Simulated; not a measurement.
hypothetical GeS$_{2}$ (2H-MoS2 type, space group P6_3/mmc)

```yaml
crystal:
  lattice:
    - [3.42704, 0.00000, 0.00000]
    - [-1.71352, 2.96791, 0.00000]
    - [0.00000, 0.00000, 10.62205]
  atoms:
    - { symbol: Ge, position: [0.33333, 0.66667, 0.25000] }
    - { symbol: Ge, position: [0.66667, 0.33333, 0.75000] }
    - { symbol: S, position: [0.33333, 0.66667, 0.60592] }
    - { symbol: S, position: [0.66667, 0.33333, 0.10592] }
    - { symbol: S, position: [0.66667, 0.33333, 0.39408] }
    - { symbol: S, position: [0.33333, 0.66667, 0.89408] }
```

The slice is a (0001) plane (indices of the conventional cell) through the point (0.333, 0.667, 0.894) (fractional), spanned by u = [110] and v = [1 -1 0] in vectors of this cell: u (3.43 Å) and v (5.94 Å, at 90° to u). It covers one period; positions are fractions (u, v).

The numbers are results of PBE-D3(BJ) (plane waves to 420 eV, PAW, scalar-relativistic), not measurements. k mesh 16×16×5. These are valence fields of a PAW run, semicore shells included where kept as valence: close to a nucleus they are smooth pseudo fields. GeS2 was placed on the 2H-MoS2 prototype; in this space group it isn't among the measured cells at hand, so it is a hypothetical phase, unless it forms under other conditions. GeS2 was relaxed with its symmetry unable to fall.

Q: Predict the map of the electrostatic potential energy of an electron, from the cell's mean on the slice.

A: 
```
|xxxxx.*#%#*.xxxx|
|xxxxx:*###*:xxxx|
|xxxx =*###*= xxx|
|xxx =*#####*= xx|
| .-+*#######*+-.|
|**##%%#####%%##*|
|%%%%%%##*##%%%%%|
|@@@@%#*+++*#%@@@|
|@@@%#+:   :+#%@@|
|@@@#= xxxxx =#@@|
|@@%+ xxxxxxx +%@|
|@@#-xxxxxxxxx-#@|
|@%*.xxxxxxxxx.*%|
|%%* xxxxxxxxx *%|
|%#*.xxxxxxxxx.*#|
|##*:xxxxxxxxx:*#|
|##*= xxxxxxx =*#|
|###*= xxxxx =*##|
|####*+-. .-+*###|
|###%%##***##%%##|
|*##%%%%%%%%%%%##|
|++*#%@@@@@@@%#*+|
|  :+#%@@@@@%#+: |
|xxx =#@@@@@#= xx|
|xxxx +%@@@%+ xxx|
|xxxxx-#@@@#-xxxx|
|xxxxx.*%@%*.xxxx|
|xxxxx *%%%* xxxx|
```
Scale: ten equal steps from 1.84 (start of ' ') to 8.49 (end of '@'), in the order ' .:-=+*#%@'. Values: electrostatic potential energy of an electron, from the cell's mean, in eV. The map has 16 points along u (one character each, u = 0 at the left) and 28 along v (v = 0 in the bottom row). Points within 1 Å of a nucleus are blanked (x), as the pseudised field means little there. The zero, the cell's mean, hangs on the PAW cores.
